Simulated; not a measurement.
MoRu₃ (space group P6_3/mmc)

```cif
data_Mo2Ru6
_chemical_formula_sum 'Mo2 Ru6'
_space_group_name_H-M_alt 'P63/mmc'
_space_group_IT_number 194
_space_group_name_Hall '-P 6c 2c'
_cell_length_a 5.46078
_cell_length_b 5.46078
_cell_length_c 4.32736
_cell_angle_alpha 90.000
_cell_angle_beta 90.000
_cell_angle_gamma 120.000
loop_
_atom_site_label
_atom_site_type_symbol
_atom_site_symmetry_multiplicity
_atom_site_Wyckoff_symbol
_atom_site_fract_x
_atom_site_fract_y
_atom_site_fract_z
_atom_site_occupancy
Mo1 Mo 2 d 0.66667 0.33333 0.25000 1
Ru1 Ru 6 h 0.16655 0.33310 0.25000 1
```

Equation-of-state scan: isotropic scaling of the cell above, V₀ being its volume. The atoms relax within the cell's symmetry.

Method: r2SCAN (plane waves to 500 eV, PAW, scalar-relativistic). k mesh 10×10×11 (Γ-centred), Fermi-Dirac smearing 0.05 eV. The energy includes the smearing's −TS. MoRu3 is run without spin polarisation. MoRu3 was relaxed with its symmetry unable to fall. This structure of MoRu3 comes from the Materials Project and wasn't matched to a measured cell, so whether it has been observed is unchecked. The zero of ΔE is the relaxed starting cell.

```
V (Å³/cell)  ΔE (kJ/mol of atoms)
-----------  --------------------
100.58                          ?
103.37                          ?
106.17                          ?
108.96                        0.9
111.75                        0.0
114.55                        0.8
117.34                        3.1
120.14                        6.6
122.93                       11.2
```

Problem. What belongs in the gaps?

Solution. 
- 100.58, ΔE (kJ/mol of atoms): 16.4
- 103.37, ΔE (kJ/mol of atoms): 8.7
- 106.17, ΔE (kJ/mol of atoms): 3.7

(Under strain, the slope of the energy per volume gives the stress and its curvature an elastic modulus.)
